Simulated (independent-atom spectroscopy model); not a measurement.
**Na₄CoO₃: X-ray fluorescence**

Material: Na₄CoO₃, density 2.814 g/cm³ (from a cell in the Crystallography Open Database). Calculated with the Sherman equation for a thick sample under monochromatic light: primary fluorescence only, ideal detector. Only a fixed set of main lines is modelled (Kα, Kβ; from Sc Lℓ, Lη, Lα, Lβ1-4,6,15, Lγ1-3; from Gd Mα and Mβ, which are rough), and Siegbahn partners within 80 eV are merged at their weighted mean. Lines under 1 keV or 0.3 % are left out.

Conditions: 30 keV photons, incidence 30°, take-off 60° from the surface.

| energy (keV) | assignment | relative intensity | depth (μm) |
| --- | --- | --- | --- |
| 6.925 | Co Kα1,2 | 100.0 | 62 |
| 7.649 | Co Kβ1,3 | 17.3 | 79 |

The depth is the 1/e sampling depth of each line in this geometry.

No peak is listed for Na, O: its lines are not excited, lie outside the range or fall under the cut.
